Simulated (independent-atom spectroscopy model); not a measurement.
IrSe₂: neutron scattering length density

Material: IrSe₂, density 9.752 g/cm³ (from a DFT-relaxed cell). Calculated from tabulated bound coherent scattering lengths (real part) and cross sections, with absorption scaled as 1/v; nuclear scattering only. The compound holds a resonant absorber, so the scattering length and the 1/v rule are uncertain.

Wavelength 4 Å.

| Item | Value |
| --- | --- |
| Scattering length density | 4.45 × 10⁻⁶ Å⁻² |
| Absorption coefficient | 16.7 cm⁻¹ |
| Incoherent coefficient | 0.0107 cm⁻¹ |
| N × coherent cross section (no crystal structure) | 0.504 cm⁻¹ |
| 1/e length, absorption and incoherent | 0.597 mm |
| X-ray scattering length density at Cu Kα (rₑNΣf₁, Henke) | 65.7 × 10⁻⁶ Å⁻² |
